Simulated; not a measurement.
PrP:
```
CELL_PARAMETERS angstrom
      0.00000     2.87046     2.87046
      2.87046     0.00000     2.87046
      2.87046     2.87046     0.00000
ATOMIC_POSITIONS crystal
  P  0.00000 0.00000 0.00000
  Pr 0.50000 0.50000 0.50000
```
Starting moments (μB, in the order of the atoms P Pr): -0.1 2.1.

Relaxed with PBEsol. Special points in fractions of this cell's reciprocal vectors: Γ (0.000, 0.000, 0.000); X (0.500, 0.000, 0.500); U (0.625, 0.250, 0.625); K (0.375, 0.375, 0.750); L (0.500, 0.500, 0.500); W (0.500, 0.250, 0.750).

List the band energies nearest the Fermi level at these points for the unnamed program at the PBEsol level (PAW).

In eV from the Fermi level; about four levels below and three above (degenerate sets whole), none deeper than 8.9 eV; points with the same levels are listed once.

```csv
k,below,above
Γ ↑,-0.89 -0.89 -0.89,0.07 0.07 0.07
X ↑,-0.99 -0.99 -0.92 -0.10,0.15 0.15 0.31
U ↑,-1.63 -1.58 -0.26 -0.11,0.15 0.25 0.28
L ↑,-2.33 -2.33 -0.15 -0.15,0.08 0.19 0.35 0.35
W ↑,-1.65 -1.65 -0.15 -0.15,0.19 0.26 0.26
Γ ↓,-0.57 -0.57 -0.57,1.04 1.50 1.50 1.50
X ↓,-1.39 -0.63 -0.63 -0.63,1.20 1.36 1.40 1.40
U ↓,-2.22 -1.50 -1.45,0.67 1.15 1.29
L ↓,-8.13 -3.88 -2.28 -2.28,0.98 1.23 1.23
W ↓,-2.31 -1.51 -1.51,1.03 1.03 1.28
```

Space group Fm-3m (rock salt). The workflow started from an entry of the Crystallography Open Database (COD). Whether it is the stable phase at ambient conditions was not checked. Symmetry was held in the PBEsol relaxation; whether a distortion lowers the energy is not shown. Spin order of the final state: ferromagnetic, the only order run, not a proven ground state. The cell computed holds one magnetic atom, so no antiferromagnetic order was within reach. Caveat: open 4f shells can settle in a state that is not the lowest. No Hubbard U is applied. Scalar-relativistic: spin–orbit coupling is off unless named, which matters more the heavier the elements.

Potentials: the later of the program's two PAW sets.
